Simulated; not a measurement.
**Relaxation of Sn5S8**

Method: DFT PBE, scalar-relativistic, plane waves, PAW. (420 eV cutoff, 2×2×2 k-mesh, Gaussian smearing of 0.02 eV, no spin polarisation)

What was changed: Sn interstitial, charge +0, atoms relaxed.

In a supercell of 13 atoms the defect feels its periodic images, and the cell reads as a metal on the mesh, so a level in the gap can't be told from a carrier in the bands.

Spin polarisation was left out.

Command:

```bash
dft run input.yaml --threads 4 --pin off --max-ram 10240MiB --backend cpu --events-out ev --progress --plain --runs-dir out
```

Input:

```yaml
crystal:
  lattice:
    - [0.0, 0.0, -6.8276762004]
    - [7.406249828, 0.0, 0.0]
    - [-3.703124914, -6.4140004978, 0.0]
  atoms:
    - { symbol: Sn, position: [0.0, 0.0, 0.5] }
    - { symbol: Sn, position: [0.0, 0.5, 0.5] }
    - { symbol: Sn, position: [0.0, 0.0, 0.0] }
    - { symbol: Sn, position: [0.0, 0.5, 0.0] }
    - { symbol: S, position: [0.7835500132, 0.8333333333, 0.1666666667] }
    - { symbol: S, position: [0.7835500132, 0.3333333333, 0.1666666667] }
    - { symbol: S, position: [0.7835500132, 0.8333333333, 0.6666666667] }
    - { symbol: S, position: [0.7835500132, 0.3333333333, 0.6666666667] }
    - { symbol: S, position: [0.2164499868, 0.1666666667, 0.3333333333] }
    - { symbol: S, position: [0.2164499868, 0.6666666667, 0.3333333333] }
    - { symbol: S, position: [0.2164499868, 0.1666666667, 0.8333333333] }
    - { symbol: S, position: [0.2164499868, 0.6666666667, 0.8333333333] }
    - { symbol: Sn, position: [0.494314313, 0.0116884425, 0.0175491516] }
basis:
  ecutwfc: 420
  xc_grid: 2
kpoints:
  mp_grid: { grid: [2, 2, 2], shift: [0.0, 0.0, 0.0] }
hamiltonian:
  xc: pbe
scf:
  occupations: { method: gaussian, width: 0.02 }
output:
  forces: true
  stress: false
  eigenvalues: true
  write_density: true
  write_potential: true
  elf: true
  volumetric_format: npy
relax:
  adjacent_minimum: "off"
  f_tol: 0.02
  max_steps: 60
```

F is the free energy.

Steps:

```csv
step,F − F(1) (eV),largest force component (eV/Å)
1,0.0000,0.612
2,-0.0140,0.517
3,-0.1417,0.100
4,-0.1445,0.003
5,-0.1445,0.003
```

Relaxed structure:

```
CELL_PARAMETERS angstrom
0.00000 0.00000 -6.82768
7.40625 0.00000 0.00000
-3.70312 -6.41400 0.00000
ATOMIC_POSITIONS crystal
Sn 0.99937 0.00090 0.50135
Sn 0.99947 0.50090 0.50135
Sn 0.99953 0.00087 0.00130
Sn 0.99988 0.50091 0.00137
S 0.77267 0.83349 0.16851
S 0.77270 0.33548 0.16854
S 0.77252 0.83359 0.66679
S 0.78030 0.33432 0.66815
S 0.22638 0.16815 0.33590
S 0.21887 0.66765 0.33481
S 0.22652 0.16804 0.83395
S 0.22655 0.66636 0.83398
Sn 0.49954 0.00104 0.00157
```

The structure is trigonal, space group P-3m1 (No. 164). Conventional cell: a = 7.406 Å, b = 7.406 Å, c = 6.828 Å, α = 90.00°, β = 90.00°, γ = 120.00°. Sn (site symmetry 2/m) is surrounded by 6 S at 2.61 to 2.64 Å. Sn (site symmetry -3m) is surrounded by 6 S at 2.65 Å. S (site symmetry m) is surrounded by 4 Sn at 2.64 to 2.84 Å. S (site symmetry 3m) is surrounded by 3 Sn at 2.61 Å. Sn (site symmetry -3m) has 6 S at 2.84 Å as nearest neighbours.

The run converged. It took 19 s on 4 threads of Arm Neoverse V1, with other jobs on the host, peak memory 0.89 GiB.